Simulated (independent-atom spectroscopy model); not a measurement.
## FeSi: electron backscattering and penetration

Material: FeSi, density 6.255 g/cm³ (from a cell in the Crystallography Open Database). Monte Carlo simulation with 6000 electron tracks, free-atom Dirac elastic cross sections and the Joy-Luo stopping power; no straggling, secondaries or channelling.

Input settings:

```yaml
task: "sem"
elements: ["Fe", "Si"]
counts: [1, 1]
density: 6.255   # g/cm^3
beam_energy: [15, 25, 50]   # keV
tilt: 45   # deg
```

Beam tilt 45° from the normal.

| beam (keV) | backscatter coefficient | mean exit energy / beam energy | depth holding 99 % of tracks (nm) | median deposition depth (nm) | radius holding 90 % of exits (nm) |
| --- | --- | --- | --- | --- | --- |
| 15 | 0.36 | 0.71 | 820 | 240 | 540 |
| 25 | 0.36 | 0.71 | 2000 | 570 | 1300 |
| 50 | 0.35 | 0.70 | 6300 | 1900 | 4200 |

Run: 2.4 s of CPU time on 1 thread of Intel(R) Xeon(R) Processor @ 2.60GHz (shared host), peak memory 0.87 GiB.
